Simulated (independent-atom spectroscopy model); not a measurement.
Li₂NiPO₄F: electron backscattering and penetration

Material: Li₂NiPO₄F, density 3.321 g/cm³ (from a DFT-relaxed cell). Monte Carlo simulation with 6000 electron tracks, free-atom Dirac elastic cross sections and the Joy-Luo stopping power; no straggling, secondaries or channelling.

Beam tilt 30° from the normal.

| beam (keV) | backscatter coefficient | mean exit energy / beam energy | depth holding 99 % of tracks (nm) | median deposition depth (nm) | radius holding 90 % of exits (nm) |
| --- | --- | --- | --- | --- | --- |
| 2 | 0.21 | 0.64 | 56 | 19 | 33 |
| 30 | 0.20 | 0.64 | 5100 | 1800 | 3400 |
| 50 | 0.20 | 0.63 | 12000 | 4200 | 8000 |

Run: 2.0 s of CPU time on 1 thread of Intel(R) Xeon(R) Processor @ 2.60GHz (shared host), peak memory 0.87 GiB.
